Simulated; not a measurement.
HfC (rock salt), relaxed with PBE (plane waves, PAW): a = b = c = 4.6513 Å, α = β = γ = 90.00°.

```
Property              Result
--------------------  ------
ΔH_f (eV/atom)         -0.92
B₀ by P(V) fit (GPa)     233
```

### Question
The same phase is relaxed and computed with PBEsol in the same code. What are the cell and these values now?

### Answer
a = 4.6068 Å, b = 4.6068 Å, c = 4.6068 Å, α = 90.00°, β = 90.00°, γ = 90.00°.

- ΔH_f (eV/atom): -0.99
- B₀ by P(V) fit (GPa): 248

All cells were relaxed under the symmetry of their starts (and spin orders); stability against distortions was not tested throughout. Named crystals with no word on spin ran without spin polarisation. Spin–orbit coupling is left out wherever it is not named.

Potentials: the earlier of the program's two PAW sets. The files were generated under PBE; for other functionals the program regenerates the frozen cores, and for LDA and PBEsol the local potential too.

The program is a plane-wave DFT code.

Formation energies count from the lowest solids of the elements computed at the same level, not from gases.
